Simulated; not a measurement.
SiO2 (space group Fd-3m)

```
SiO2
1.0
    0.00000     3.71490     3.71490
    3.71490     0.00000     3.71490
    3.71490     3.71490     0.00000
Si O
2 4
Cartesian
  5.57236   5.57236   5.57236
  3.71490   3.71490   3.71490
  2.78618   2.78618   4.64363
  2.78618   4.64363   2.78618
  4.64363   4.64363   4.64363
  4.64363   2.78618   2.78618
```

Scan: atom 3 (O, nearest neighbour Si at 1.609 Å; its periodic images, 5.3 Å or more away, move with it) is displaced along Cartesian z, direction (0.000, 0.000, 1.000) in Cartesian axes, by s. The other atoms stay.

All values below come from PBEsol (plane waves to 420 eV, PAW, scalar-relativistic). k mesh 6×6×6 (Γ-centred), Fermi-Dirac smearing 0.05 eV. The energy includes the smearing's −TS. SiO2 was relaxed with its symmetry unable to fall. This is a high-temperature form of SiO2. ΔE is measured from the undisplaced structure.

```json
[
 {"s (Å)": "-0.320", "ΔE (meV/cell)": "1179"},
 {"s (Å)": "-0.256", "ΔE (meV/cell)": "763"},
 {"s (Å)": "-0.192", "ΔE (meV/cell)": "withheld"},
 {"s (Å)": "-0.128", "ΔE (meV/cell)": "193"},
 {"s (Å)": "-0.064", "ΔE (meV/cell)": "48"},
 {"s (Å)": "0.000", "ΔE (meV/cell)": "0"},
 {"s (Å)": "0.064", "ΔE (meV/cell)": "48"},
 {"s (Å)": "0.128", "ΔE (meV/cell)": "193"},
 {"s (Å)": "0.192", "ΔE (meV/cell)": "withheld"},
 {"s (Å)": "0.256", "ΔE (meV/cell)": "763"},
 {"s (Å)": "0.320", "ΔE (meV/cell)": "1179"}
]
```

### Question
Fit an even polynomial form (powers 2, 4) to the given rows and predict ΔE at s = 0.192.

### Answer
Least squares on the 9 given rows: ΔE = (11860)·s² + (-3340)·s⁴, in meV/cell with s in Å; root-mean-square residual 0.4 meV/cell. At 0.192 the fit gives 433 meV/cell; the calculation gives 432 meV/cell, so the interpolation is off by 1 (+0.2 %). The quadratic term alone would give 437 meV/cell.

(For displaced atoms, the force is minus the slope of the energy, and its curvature is a force constant, which sets phonon frequencies.)
